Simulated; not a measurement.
Molecular dynamics on a 1×1×1 supercell (4 atoms) of TlYO2 (ordering on rocksalt), relaxed with r2SCAN. Forces come from PBEsol in a plane-wave code: a Langevin thermostat at fixed volume, 450 K, steps of 3 fs. Classical nuclei, no spin polarisation; a few dozen steps show the first response, not equilibrium. The structure comes from a prototype and may be hypothetical.

```yaml
crystal:
  lattice:
    - [1.739239458, 1.0041503693, 6.4432884887]
    - [-1.739239458, 1.0041503693, 6.4432884887]
    - [0.0, -2.0083007386, 6.4432884887]
  atoms:
    - { symbol: Tl, position: [1.0, 0.0, 0.0] }
    - { symbol: "Y", position: [0.5, 0.5, 0.5] }
    - { symbol: O, position: [0.2243030574, 0.2243030574, 0.2243030574] }
    - { symbol: O, position: [0.7756969426, 0.7756969426, 0.7756969426] }
kpoints:
  mp_grid: { grid: [4, 4, 4] }
hamiltonian:
  xc: pbesol
scf:
  occupations: { method: fermi_dirac, width: 0.039 }
md:
  ensemble: nvt_langevin
  temperature: 450
  timestep: 3.0
  n_steps: 30
  initial_velocities: maxwell_boltzmann
  seed: 6516
```

Command: `dft run input.yaml --threads 4 --pin off --max-ram 3686MiB --backend cpu --events-out ev --progress --plain --runs-dir out`. It took 35 s on 4 threads of Arm Neoverse V1, with other jobs on the host; peak host memory 0.42 GiB.

```csv
step,t (fs),T (K),free energy F from step 0 (meV/atom),kinetic energy (meV/atom),largest force (eV/Å)
0,0,338,0.0,43.6,0.11
1,3,356,0.0,46.0,0.12
2,6,378,1.1,48.9,0.24
3,9,307,3.4,39.7,0.38
4,12,236,5.8,30.5,0.49
5,15,296,7.8,38.2,0.56
6,18,241,9.1,31.1,0.58
7,21,303,9.9,39.2,0.58
8,24,288,10.9,37.3,0.60
9,27,321,11.1,41.5,0.61
10,30,446,9.6,57.6,0.58
11,33,424,7.1,54.8,0.51
12,36,387,4.9,50.0,0.43
13,39,425,3.6,54.9,0.35
14,42,409,3.4,52.8,0.31
15,45,446,4.1,57.6,0.29
16,48,475,5.0,61.4,0.32
17,51,536,6.2,69.3,0.42
18,54,655,8.5,84.7,0.54
19,57,547,12.2,70.7,0.67
20,60,460,15.7,59.5,0.78
21,63,365,18.8,47.2,0.87
22,66,508,21.1,65.7,0.95
23,69,536,22.3,69.2,0.98
24,72,734,22.1,94.9,0.96
25,75,734,21.0,94.9,0.88
26,78,701,20.1,90.6,0.77
27,81,697,19.3,90.1,0.64
28,84,818,18.3,105.7,0.58
29,87,713,18.0,92.2,0.58
30,90,801,17.8,103.6,0.61
```

The temperature starts at 338 K, is lowest at step 4 (236 K, 12 fs) and ends at 801 K. The first value is 3/4 of the setting, since velocities are drawn without the motion of the centre of mass and T is counted over all atoms. By the last step the atoms have moved 0.21 Å in the root mean square, the drift of the whole cell taken out, 0.36 Å at most.

Positions (Å) and forces (eV/Å) at step 30:
```
Tl   1.966   1.164   6.260    -0.168  -0.103   0.174
Y   -0.124  -0.102   9.556    -0.257   0.051  -0.211
O   -0.206  -0.089   4.301     0.262   0.022  -0.552
O   -0.179  -0.098  14.897     0.163   0.029   0.589
```
